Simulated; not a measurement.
A geometry of BaTiO₃ away from equilibrium: the start of the relaxation of a generated cell, BaTiO3 built in the LiNbO3 structure type. The numbers are results of PBEsol (plane waves to 420 eV, PAW, scalar-relativistic), not measurements. Γ-centred k-mesh 5×5×5 on the run's cell (coarser than for final values), Fermi–Dirac smearing 0.05 eV.

```xyz
10
Lattice="2.9334 1.6936 5.1646 -2.9334 1.6936 5.1646 0.0000 -3.3872 5.1646" Properties=species:S:1:pos:R:3 pbc="T T T"
Ba     0.0000     0.0000    11.0392
Ba     0.0000     0.0000     3.2924
Ti     0.0000     0.0000    15.2953
Ti     0.0000     0.0000     7.5485
O     -0.6503     1.6755     9.0380
O      1.7762    -0.2745     9.0380
O     -1.1258    -1.4009     9.0380
O      1.1572     1.4191     6.4557
O      0.6503    -1.7117     6.4557
O     -1.8076     0.2927     6.4557
```

Q: Give the Cartesian forces on all atoms (eV/Å).

A: 
```csv
atom,Fx,Fy,Fz
Ba1,0.00,0.00,0.24
Ba2,0.00,0.00,0.24
Ti3,0.00,0.00,-2.01
Ti4,0.00,0.00,-2.01
O5,3.04,1.17,0.59
O6,-0.51,-3.21,0.59
O7,-2.53,2.04,0.59
O8,0.51,-3.21,0.59
O9,-3.04,1.17,0.59
O10,2.53,2.04,0.59
```

Q: What is the pressure?

A: -12.2 GPa, compression positive.

Q: How far above the relaxed end point is this geometry?

A: 0.69 eV/atom; the path ends in R3m (No. 160).

No spin polarisation in the result.

The run could not lose the symmetry of its start.

The first start was generated by placing the elements on the sites of a structure type. A measured structure of BaTiO3 has the same space group, R3m (No. 160); the sites were not compared with it. Another known form has space group No. 99.
